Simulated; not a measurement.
TiSi$_{2}$ (Cmcm), relaxed and computed with several functionals (plane waves, PAW).

```
functional  a (Å)  c (Å)  V (Å³/atom)  ΔH_f (eV/atom)  B₀ by P(V) fit (GPa)
----------  -----  -----  -----------  --------------  --------------------
PBEsol      3.515  3.557        13.90           -0.67                   137
PBE         3.546  3.579        14.35           -0.56                   126
r²SCAN      3.527  3.566        14.17           -0.54                   130
```

All cells were relaxed under the symmetry of their starts (and spin orders); stability against distortions was not tested throughout. Rows with no word on spin ran without spin polarisation.

Potentials: the earlier of the program's two PAW sets. The files were generated under PBE; for other functionals the program regenerates the frozen cores, and for LDA and PBEsol the local potential too.

The program is a plane-wave DFT code.

Formation energies count from the lowest solids of the elements computed at the same level, not from gases.
